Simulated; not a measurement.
RbBr:
```
RbBr
1.0
    0.00000     3.50893     3.50893
    3.50893     0.00000     3.50893
    3.50893     3.50893     0.00000
Rb Br
1 1
Cartesian
  0.00000   0.00000   0.00000
  3.50893   3.50893   3.50893
```

Relaxed with PBE.

Give charges and volumes of the independent atoms from Bader basins, PBE (plane waves, PAW).



| atom | Bader charge (e) | Bader volume (Å³) |
|---|---|---|
| Rb1 | +0.83 | 31.3 |
| Br2 | -0.83 | 51.1 |

The two basins as integrated do not fill the whole cell (86.4 Å³).

Space group Fm-3m (rock salt). The cell was relaxed with PBE under the symmetry of its start; phonons on a q-mesh show no instability.

Potentials: the later of the program's two PAW sets.
